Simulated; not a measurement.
SiRh:
```cif
data_Rh4Si4
_chemical_formula_sum 'Si4 Rh4'
_space_group_name_H-M_alt 'Pnma'
_space_group_IT_number 62
_space_group_name_Hall '-P 2ac 2n'
_cell_length_a 5.53609
_cell_length_b 3.06129
_cell_length_c 6.37069
_cell_angle_alpha 90.000
_cell_angle_beta 90.000
_cell_angle_gamma 90.000
loop_
_atom_site_label
_atom_site_type_symbol
_atom_site_symmetry_multiplicity
_atom_site_Wyckoff_symbol
_atom_site_fract_x
_atom_site_fract_y
_atom_site_fract_z
_atom_site_occupancy
Si1 Si 4 c 0.18505 0.25000 0.44392 1
Rh1 Rh 4 c 0.00313 0.25000 0.79807 1
```

Relaxed at zero pressure with the unnamed program at the PBEsol level (PAW).

Problem. The volume is raised by 9 % and shape and atoms relax at that volume. What pressure results, and how do the axes share the change?

Solution. -14.6 GPa; a 1.9 %, b 5.5 %, c 1.4 %; the energy rises by 61 meV/atom.

Problem. Give the new structure.

Solution. 
Space group Pnma (No. 62); a = 5.6402 Å, b = 3.2284 Å, c = 6.4629 Å, α = β = γ = 90.00°

| atom | site | symmetry | x | y | z |
|---|---|---|---|---|---|
| Si | 4c | .m. | 0.1863 | 0.2500 | 0.4398 |
| Rh | 4c | .m. | 0.0005 | 0.2500 | 0.7952 |

The phase is kept; no other phase was compared at this pressure.

The first step of the workflow began from a Materials Project structure, measured or hypothetical; the Crystallography Open Database copy checked does not list it. COD files the formula under space group No. 14, so this cell is another polymorph or a model. Its standing as an ambient phase is unchecked. The cell was relaxed with PBEsol under the symmetry of its start; of distortions, only those at the zone centre were tested. No spin polarisation was allowed.

Potentials: the earlier of the program's two PAW sets. The files were generated under PBE; for other functionals the program regenerates the frozen cores, and for LDA and PBEsol the local potential too.
